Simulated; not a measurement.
BaTe and its competing phases

Method: DFT PBE, scalar-relativistic, plane waves, PAW. All cells share a 420 eV cutoff and Γ-centred k meshes spaced at most about 0.3 Å⁻¹ (2π included). No spin polarisation.

Formation energies are uncorrected and refer to the elements' standard structures at the same level.

All energies are static (0 K, no zero-point motion). Spin–orbit coupling, which can matter for Te, is left out. The reference form of Te is held partly by dispersion forces, which this level lacks.

The competitors are the elements and 3 reference phases of this chemical system (from databases or known types: BaTe, BaTe2, BaTe3), relaxed at the same level; other known phases may be missing.

The candidate was reached from: 6-connected net, two elements spread over the vertices.

```
Ba Te
1.0
    -3.13203    3.13203    2.55326
     3.13203   -3.13203    2.55326
     3.13203    3.13203   -2.55326
Ba Te
1 1
Direct
  0.75000 0.25000 0.50000
  0.00000 0.00000 0.00000
```

**Question.** Is it stable, and against what?

**Answer.** Not the lowest form: another structure of the same formula lies lower. Its formation energy is -1.577 eV/atom. The lowest competing phase at this composition is this:

```
phase      space group  source  share of atoms  ΔE_f (eV/atom)
 BaTe  Fm-3m (No. 225)     COD          1.0000          -1.820
```

The candidate lies 0.24 eV/atom above this phase. The candidate matches no cell in the subsets of the Crystallography Open Database and the Materials Project at hand. The margin is far too high for a likely synthesis.
